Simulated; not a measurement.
# NiTeO₄ and its competing phases

Theory: DFT PBE, scalar-relativistic, plane waves, PAW. All cells share a 420 eV cutoff and Γ-centred k meshes spaced at most about 0.3 Å⁻¹ (about 0.25 or finer for metals, 2π included). Spin is collinear in cells that carry moments; the others ran without spin or lost their moments.

Energies over the elements count from the elements' standard structures at the same level (O₂ as a molecule), with no fitted energy shifts.

These are static total energies at zero pressure. No dispersion correction is applied, so the spacing and binding between layers, chains or molecules are poorly described (NiO2 R-3m). Spin–orbit coupling, which can matter for Te, is left out. In such compounds of Ni a zero gap at this level may well be an artefact, since no Hubbard U is applied. The reference form of Te is held partly by dispersion forces, which this level lacks. Another magnetic order may lie lower.

The competitors are the elements and 18 reference phases of this chemical system (from databases or known types, among them Ni2Te3O8, Ni3O2, Ni3O4, Ni3Te, Ni3Te2, Ni3Te4, Ni3TeO6, Ni5O6), relaxed at the same level; some compounds that the Crystallography Open Database lists (NiTe2O5) aren't among them, so the margin is a lower bound.

The candidate was reached from: Mg4SiGe type (P4/mmm).

```xyz
6
Lattice="3.5676 0.0000 0.0000 0.0000 3.5676 0.0000 0.0000 0.0000 4.9909" Properties=species:S:1:pos:R:3 pbc="T T T"
Ni    1.7838    1.7838    2.4955
Te    0.0000    0.0000    0.0000
O     1.7838    0.0000    3.7570
O     0.0000    1.7838    1.2340
O     1.7838    0.0000    1.2340
O     0.0000    1.7838    3.7570
```

The lowest competing mixture at this composition:

```json
{"phase": "NiO2", "space group": "R-3m (No. 166)", "source": "COD", "share of atoms": "0.5000", "ΔE_f (eV/atom)": "-0.703"}
{"phase": "TeO2", "space group": "P2_12_12_1 (No. 19)", "source": "COD", "share of atoms": "0.5000", "ΔE_f (eV/atom)": "-0.977"}
```

Q: What are the hull's energy here, the candidate's formation energy and its margin?

A: The hull lies at -0.840 eV/atom, the weighted sum of the last column. The candidate has -0.444 eV/atom, which is at least 0.40 eV/atom above it. The candidate matches no cell in the subsets of the Crystallography Open Database and the Materials Project at hand. A phase this far over the hull is unlikely to be made. It carries parallel moments up to 1.7 μB.
